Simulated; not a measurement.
**Two-dimensional V2OSeTe, first-principles data**

V2OSeTe:
```yaml
crystal:
  lattice:
    - [3.91287, 0.00000, 0.00000]
    - [0.00000, 3.91287, 0.00000]
    - [0.00000, 0.00000, 34.00000]
  atoms:
    - { symbol: O, position: [0.00000, 0.00000, 0.50567] }
    - { symbol: V, position: [0.00000, 0.50000, 0.50410] }
    - { symbol: V, position: [0.50000, 0.00000, 0.50410] }
    - { symbol: Te, position: [0.50000, 0.50000, 0.44564] }
    - { symbol: Se, position: [0.50000, 0.50000, 0.55436] }
```
The run is spin-polarised; directions of the spins, atom by atom: 0 ↑ ↓ 0 0.
The layer is periodic in x and y and isolated along z.

Method: DFT-PBE with PAW potentials. Lattice and atoms are relaxed at this level; other levels are named.

### Structure

```
Item                                         Value
-------------------------------------  -----------
In-plane lattice                       a = 3.913 Å
Distance between the outermost nuclei       3.70 Å
```

### Electronic structure

```
Property                                                                                      Value
-----------------------------------------  --------------------------------------------------------
Electronic character                                                                       metallic
Work function                              5.25 from the upper, 4.68 eV from the lower vacuum level
Step of the vacuum level across the layer                                                   0.57 eV
```

### Magnetism

```
Property                   Result
--------------  -----------------
Magnetic order  antiferromagnetic
Net moment       0.00 μB per atom
```

Space group P4mm (V2Se2O-type). The layer was typed in or built on a layer type; whether it exists free-standing was not checked. The PBE relaxation kept the symmetry of its start, as lowered by the spin order; whether a distortion lowers the energy is not shown. Magnetic state: antiferromagnetic, chosen from 3 collinear starts compared on coarse meshes (ties went to the first, and starts can fall back to one state), not a proven ground state. No Hubbard U is applied. The compound may be a true metal, but semilocal functionals without U, or a wrong spin order, can also close a gap. Scalar-relativistic: spin–orbit coupling is off unless named, which matters more the heavier the elements.

Potentials: the later of the program's two PAW sets.
